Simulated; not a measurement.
## AlRu under strain: Field gradients at the nuclei

The cell is a COD entry, relaxed with PBE at fixed cell and then changed (z compressed by 1 %, ions relaxed).

```
Al Ru
1.0
     2.99160    0.00000    0.00000
     0.00000    2.99160    0.00000
     0.00000    0.00000    2.96168
Al Ru
1 1
Direct
  0.00000 0.00000 0.00000
  0.50000 0.50000 0.50000
```

Sites (sets of like atoms) are named by element and the number of their first atom in this list.

All values are calculated (DFT, PBE, plane waves and PAW, scalar-relativistic, 420 eV cutoff, Γ-centred 16×16×16 k-points, Fermi–Dirac smearing 0.05 eV), not measured.

Conventions: |V_zz| ≥ |V_yy| ≥ |V_xx|, η = (V_xx − V_yy)/V_zz, C_Q = eQV_zz/h.

Al-27: I = 5/2, Q = 146.6 mb; ⁹⁹Ru: I = 5/2, Q = 79.00 mb. Nuclear quadrupole moments: year-2017 set (Pyykkö).

Q: Which values are expected at the nuclei?

A: 

| site | atoms (order as listed) | first shell | V_zz (10²¹ V/m²) | η | C_Q (MHz) |
| --- | --- | --- | --- | --- | --- |
| Al | 1 | 8 Ru at 2.58 Å, 6 Al at 2.96–2.99 Å | -0.008 | 0.00 | -0.028 |
| Ru | 2 | 8 Al at 2.58 Å, 6 Ru at 2.96–2.99 Å | -0.45 | 0.00 | -0.851 |

An axis of threefold or higher order runs through Al and Ru, so V_zz lies along it and η is zero.

With no gap above 0.1 eV, as in a metal, the gradients can converge slowly in k. Without spin–orbit coupling (the program notes it for Ru) the gradients can shift by some per cent, and by up to a factor of two, as the program warns. With these PAW files V_zz is typically within 2 to 3 % of all-electron values, but misses above 10 % occur on Ru.

The relaxation (1 step) took 6.1 s of wall time (6.1 s of CPU time) and 0.49 GiB at its peak, on 1 thread of Intel Xeon 6975P-C (Granite Rapids) (x86_64; 16 cores open to the job, memory cap 3.0 GiB, no GPU), a shared host with a load of 0.5 a core.
